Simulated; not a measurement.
**How far is this PtS2 from the hull?**

All numbers below come from DFT PBE, scalar-relativistic, plane waves, PAW. All cells share a 420 eV cutoff and Γ-centred k meshes spaced at most about 0.3 Å⁻¹ (about 0.25 or finer for metals, 2π included). No spin polarisation.

Formation energies are uncorrected and refer to the elements' standard structures at the same level.

All energies are static (0 K, no zero-point motion). No dispersion correction is applied, so the spacing and binding between layers, chains or molecules are poorly described (P-3m1), and this can change margins and order among such cells. These runs have no spin–orbit coupling, which can matter for Pt. The reference form of S is held partly by dispersion forces, which this level lacks.

The competitors are the elements and 2 reference phases of this chemical system (from databases or known types: PtS, PtS2), relaxed at the same level; other known phases may be missing.

The candidate was reached from: random cell.

Space group P4_2/mmc (No. 131). a = 3.737 Å, b = 3.737 Å, c = 9.701 Å, α = 90.00°, β = 90.00°, γ = 90.00°
| atom | site | symmetry | x | y | z |
| --- | --- | --- | --- | --- | --- |
| Pt | 2d | mmm. | 0.5000 | 0.0000 | 0.0000 |
| S | 4h | 2mm. | 0.5000 | 0.5000 | 0.8542 |

Q: Where does it stand against these competitors?

A: Not the lowest form: another structure of the same formula lies lower. Its formation energy is 0.039 eV/atom. The lowest competing phase at this composition is this:

```tsv
phase	space group	source	share of atoms	ΔE_f (eV/atom)
PtS2	P-3m1 (No. 164)	COD	1.0000	-0.374
```

The candidate lies 0.41 eV/atom above this phase. The candidate matches no cell in the subsets of the Crystallography Open Database and the Materials Project at hand. The margin is far too high for a likely synthesis. It holds S–S pairs (shortest 2.02 Å).
